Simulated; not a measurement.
Starting cell, IrO₂ (rutile):

```xyz
12
Lattice="4.5293 0.0000 0.0000 0.0000 4.5293 0.0000 0.0000 0.0000 6.3596" Properties=species:S:1:pos:R:3 pbc="T T T"
Ir     0.0000     0.0000     0.0000
Ir     0.0000     0.0000     3.1798
Ir     2.2646     2.2646     1.5899
Ir     2.2646     2.2646     4.7697
O      1.3970     1.3970     0.0000
O      1.3970     1.3970     3.1798
O      3.6616     0.8677     1.5899
O      3.6616     0.8677     4.7697
O      0.8677     3.6616     1.5899
O      0.8677     3.6616     4.7697
O      3.1323     3.1323     0.0000
O      3.1323     3.1323     3.1798
```

A phonon eigenvector at Z = (0.0, 0.0, 0.5) is frozen into this cell: atom i moves by Q times the vector below, so Q is the largest atomic displacement, in Å. The cell is held. It is one choice among 2 degenerate patterns. (q is in reciprocal vectors of the primitive cell; the cell shown is doubled to hold the pattern.)

```
atom       x       y      z
----  ------  ------  -----
O5     0.707  -0.707  0.000
O6    -0.707   0.707  0.000
O7    -0.141  -0.141  0.000
O8     0.141   0.141  0.000
O9     0.141   0.141  0.000
O10   -0.141  -0.141  0.000
O11   -0.707   0.707  0.000
O12    0.707  -0.707  0.000
```

Atoms not listed stay in place.

These are PBE (plane waves to 420 eV, PAW, scalar-relativistic) values and carry that method's errors. k mesh 10×10×8 (Γ-centred), Fermi-Dirac smearing 0.05 eV. E stands for the smeared free energy. With partly filled bands, energies and forces of such displacements shift with the k mesh and the smearing. IrO2 is run without spin polarisation and with no Hubbard U. IrO2 was relaxed with its symmetry unable to fall. Spin-orbit coupling is left out, though Ir is heavy. ΔE is measured from the undisplaced structure.

Task: What ΔE (eV/cell) and −dE/dQ from forces (eV/Å) does the calculation give at Q (Å) = -0.100, -0.067, 0.017, 0.033, 0.067, 0.100?

Result: 
| Q (Å) | ΔE (eV/cell) | −dE/dQ from forces (eV/Å) |
|---|---|---|
| -0.100 | 0.147 | 2.940 |
| -0.067 | 0.066 | 1.967 |
| 0.017 | 0.004 | -0.493 |
| 0.033 | 0.016 | -0.985 |
| 0.067 | 0.066 | -1.967 |
| 0.100 | 0.147 | -2.940 |

(For displaced atoms, the force is minus the slope of the energy, and its curvature is a force constant, which sets phonon frequencies.)
